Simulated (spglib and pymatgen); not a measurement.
## ZnS in R3m

Space group R3m, hexagonal axes (No. 160); a = 3.8080 Å, b = 3.8080 Å, c = 37.3729 Å, α = 90.00°, β = 90.00°, γ = 120.00°

```tsv
atom	site	symmetry	x	y	z
Zn	3a	3m	0.0000	0.0000	0.5833
Zn	3a	3m	0.0000	0.0000	0.9999
Zn	3a	3m	0.0000	0.0000	0.4166
Zn	3a	3m	0.0000	0.0000	0.1667
S	3a	3m	0.0000	0.0000	0.3541
S	3a	3m	0.0000	0.0000	0.1042
S	3a	3m	0.0000	0.0000	0.5209
S	3a	3m	0.0000	0.0000	0.9374
```

Q: Describe the stacking of atomic layers parallel to (001) and the surface mesh of an ideal cut.

A: Surface mesh 3.808 Å × 3.808 Å, angle 120.0°, area 12.56 Å². The stacking repeats (up to a lateral shift) every 12.458 Å. Layers (atoms within 0.1 Å grouped), per mesh:

| layer | height (Å) | atoms | gap to next (Å) |
|---|---|---|---|
| 1 | 0.00 | Zn | 0.78 |
| 2 | 0.78 | S | 2.33 |
| 3 | 3.11 | Zn | 0.78 |
| 4 | 3.89 | S | 2.34 |
| 5 | 6.23 | Zn | 0.78 |
| 6 | 7.00 | S | 2.34 |
| 7 | 9.34 | Zn | 0.78 |
| 8 | 10.12 | S | 2.34 |

The structure is the DFT-relaxed one (GGA, GGA+U or r2SCAN) of Materials Project entry mp-555410. Analysis: spglib and pymatgen, 0.01 Å.
